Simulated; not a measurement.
Structure search for CsKMg

These are results of DFT PBE, scalar-relativistic, plane waves, PAW, not measurements. All cells share a 420 eV cutoff and Γ-centred k meshes spaced at most about 0.3 Å⁻¹ (about 0.25 or finer for metals, 2π included). No spin polarisation.

Formation energies are uncorrected and refer to the elements' standard structures at the same level.

Temperature and zero-point effects are left out. Only the structures computed here compete, so a lower one can exist. The k mesh leaves some 4 meV/atom of noise in the energy of each metallic cell.

Invented guesses were relaxed alike, and ends that match in structure were merged. ΔE counts from the first row. Coordination counts all near atoms (those within 1.25 times the shortest distance at each site; a plus sign parts nearer from farther groups). The ends were matched against large subsets of the Crystallography Open Database and the Materials Project, so a missing match doesn't prove that a structure is unreported.

```tsv
#	reached from	type and space group	atoms	Å³/atom	coordination	ΔE (meV/atom)	gap on mesh (eV)	in databases
1	LiBeAs type (P4/nmm)	P4/nmm (No. 129)	6	64.3	Cs 5+8, K 8+4, Mg 9	0	0.00	no match
2	NdClO type (P4/nmm)	P4/nmm (No. 129)	6	67.1	Cs 10, K 4+4, Mg 4+8	20	0.00	no match
3	GdTiGe type (P4/nmm)	P4/nmm (No. 129)	6	64.1	Cs 8+4, K 1+4, Mg 9	65	0.00	no match
4	SrSbPt type (P-6m2)	P-6m2 (No. 187)	3	59.1	Cs 11, K 14, Mg 11	72	0.00	no match
5	random cell	P4/mmm (No. 123)	3	115.3	Cs 2+4, K 4, Mg 2	381	0.00	no match
```

The lowest: Space group P4/nmm (No. 129), tetragonal, a = 5.996 Å, c = 10.736 Å. Around K lie 4 Mg at 3.94 Å, 4 K at 4.24 Å and 4 Cs at 4.89 Å; Cs is surrounded by 5 Mg at 4.32–4.43 Å, 4 K at 4.89 Å and 4 Cs at 5.20 Å; around Mg lie 4 K at 3.94 Å and 5 Cs at 4.32–4.43 Å. Its energy over the elements is +0.18 eV/atom. The separate elements lie lower, so it is unstable against them. An observed structure of this formula, if there is one, may be missing.

```cif
data_structure
_symmetry_space_group_name_H-M 'P4/nmm:1'
_symmetry_Int_Tables_number 129
_cell_length_a 5.9956
_cell_length_b 5.9956
_cell_length_c 10.7363
_cell_angle_alpha 90.000
_cell_angle_beta 90.000
_cell_angle_gamma 90.000
_cell_volume 385.94
loop_
_atom_site_label
_atom_site_type_symbol
_atom_site_symmetry_multiplicity
_atom_site_Wyckoff_symbol
_atom_site_fract_x
_atom_site_fract_y
_atom_site_fract_z
_atom_site_occupancy
K1 K 2 a 0.50000 0.50000 0.00000 1
Cs1 Cs 2 c 0.50000 0.00000 0.64058 1
Mg1 Mg 2 c 0.50000 0.00000 0.23824 1
```

The second: Space group P4/nmm (No. 129), tetragonal, a = 6.429 Å, c = 9.742 Å. K is surrounded by 4 Mg at 3.80 Å and 6 Cs at 4.62–4.88 Å; Cs is surrounded by 4 Mg at 4.29 Å and 6 K at 4.62–4.88 Å; Mg is surrounded by 4 K at 3.80 Å, 4 Cs at 4.29 Å and 4 Mg at 4.55 Å. Counting all near atoms, the first has Cs 5+8, K 8+4, Mg 9 and the second has Cs 10, K 4+4, Mg 4+8. Cells relaxed within their symmetry can be saddle points. Some candidate types were left out of the draw beforehand, so a known form may be missing.
